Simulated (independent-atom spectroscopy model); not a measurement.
# HfTc₂: ion backscattering

Material: HfTc₂, density 12.48 g/cm³ (from a DFT-relaxed cell). Calculated for a thin film: kinematic factor at the mean atomic weight, Rutherford cross section in the laboratory frame with L'Ecuyer screening, area = atoms × cross section. Energy loss, isotope splitting and nuclear resonances are left out, resolution is ideal, and atoms about as light as the ion give no peak.

Conditions: 2 MeV ⁴He ions, scattering angle 170°.

| energy (keV) | assignment | relative intensity | kinematic factor | cross section (b/sr) |
| --- | --- | --- | --- | --- |
| 1700 | Tc | 71.7 | 0.8501 | 2.41 |
| 1830 | Hf | 100.0 | 0.9148 | 6.71 |

Problem. How do the shares of the listed intensity compare with the atomic fractions?

Solution. Hf: 58.2 % of the intensity, 33.3 % of the atoms; Tc: 41.8 % of the intensity, 66.7 % of the atoms. The Rutherford cross section grows roughly as Z².
